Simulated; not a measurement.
Values for one crystal, relaxed and computed with plane-wave PAW PBEsol; other levels are named.

| Property | Result |
|---|---|
| Volume per atom | 58.19 Å³ |
| Electronic character | metallic (no gap) |
| Bulk modulus (Birch–Murnaghan fit) | 93 kbar |
| Pressure derivative B′ | 2.7 |
| Highest zone-centre frequency (cell of two atoms) | 79 cm⁻¹ |
| Density of states at the Fermi level | 1.2 states/eV per atom (mean over ±0.08 eV) |
| Zone-centre stability | no imaginary mode at Γ |

Pick the material that matches.
A. Hf, hcp (Mg type)
B. Li, fcc (Cu type)
C. Ba, nearly bcc (W type)
D. Ce, fcc (Cu type)

C, Ba, nearly bcc (W type)

Space group Cmcm (nearly bcc (W type)). The cell lies within 0.08 Å of space group Im-3m (bcc (W type)), so the lower symmetry may be a remainder of the relaxation. The cell was relaxed with PBEsol under the symmetry of its start. As this level gives no gap, phonon frequencies hold no LO–TO term and depend on the k-mesh and smearing (Fermi–Dirac, 0.1 eV here). The run's cell holds two atoms, where the primitive bcc cell holds one: the mode at 79 cm⁻¹ is a zone-boundary mode of bcc folded onto Γ, and bcc Ba itself has no optical mode there. Spin–orbit coupling is left out wherever it is not named.

Potentials: the earlier of the program's two PAW sets. The files were generated under PBE; for other functionals the program regenerates the frozen cores, and for LDA and PBEsol the local potential too.
